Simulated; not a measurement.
Space group P6₂22 (No. 180); a = b = 3.1246 Å, c = 7.3713 Å, α = β = 90.00°, γ = 120.00°

```csv
atom,site,symmetry,x,y,z
Ga,3d,222,0.5000,0.0000,0.5000
N,3c,222,0.5000,0.0000,0.0000
```

All Ga atoms are moved by 0.15 Å along [110], the rest is kept.

Task: Which space group has the crystal after this change?

Result: Monoclinic, point group 2 (order 2, from 12), Pearson symbol mS12. Geometry alone; nothing is said of energy. Sites in one of the equivalent settings:

Space group C2 (No. 5); a = 5.412 Å, b = 3.125 Å, c = 7.371 Å, α = 90.00°, β = 90.00°, γ = 90.00°

```json
[
 {"atom": "Ga", "site": "4c", "symmetry": "1", "x": "0.2500", "y": "0.2980", "z": "0.1667"},
 {"atom": "Ga", "site": "2b", "symmetry": "2", "x": "0.5000", "y": "0.0480", "z": "0.5000"},
 {"atom": "N", "site": "4c", "symmetry": "1", "x": "0.2500", "y": "0.2500", "z": "0.6667"},
 {"atom": "N", "site": "2a", "symmetry": "2", "x": "0.0000", "y": "0.5000", "z": "0.0000"}
]
```

Relaxed structure: r2SCAN, not spin-polarised, no dispersion term. The cell is a decorated prototype, which may or may not be a known phase. (spglib and pymatgen; tolerance 0.01 Å.)
